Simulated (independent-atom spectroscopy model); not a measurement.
**Electron backscattering and penetration of Ag₃Au**

Material: Ag₃Au, density 12.447 g/cm³ (from a DFT-relaxed cell). Simulated by single-scattering Monte Carlo in a thick homogeneous target (6000 tracks per energy, so values carry statistical noise): Dirac partial-wave elastic cross sections of free atoms and continuous slowing down by the Joy-Luo formula, without straggling or secondary electrons. Tracks are followed down to 3 % of the beam energy or 100 eV, whichever is larger.

Beam tilt 70° from the normal.

```
beam (keV)  backscatter coefficient  mean exit energy / beam energy  depth holding 99 % of tracks (nm)  median deposition depth (nm)  radius holding 90 % of exits (nm)
         2                     0.62                            0.77                                 23                           4.4                                 14
         3                     0.62                            0.79                                 39                           8.0                                 22
        25                     0.67                            0.85                                960                           250                                520
```

Run: 0.62 s of CPU time on 1 thread of Intel(R) Xeon(R) Processor @ 2.60GHz (shared host), peak memory 0.87 GiB.
